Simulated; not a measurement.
NbSiO (P4/nmm), relaxed with PBE (plane waves, PAW): a = b = 3.282 Å, c = 6.940 Å, α = β = γ = 90.00°.

- ΔH_f (eV/atom): -1.08
- B₀ by P(V) fit (GPa): 188

The same phase is relaxed and computed with r²SCAN in the same code. What are the cell and these values now?

a = b = 3.267 Å, c = 6.894 Å, α = β = γ = 90.00°.

ΔH_f (eV/atom): -1.21
B₀ by P(V) fit (GPa): 203

Typed or built starts, not in the databases checked: NbSiO, P4/nmm (Nb on 2c, Si on 2a, O on 2c). Began spin-polarised and lost the moments: NbSiO, P4/nmm (Nb on 2c, Si on 2a, O on 2c) with PBE; NbSiO, P4/nmm (Nb on 2c, Si on 2a, O on 2c) with r²SCAN. All cells were relaxed under the symmetry of their starts (and spin orders); stability against distortions was not tested throughout. Scalar-relativistic: spin–orbit coupling is off unless named, which matters more the heavier the elements.

Potentials: the later of the program's two PAW sets.

The program is a plane-wave DFT code.

Formation energies count from the lowest solids of the elements computed at the same level, not from gases.
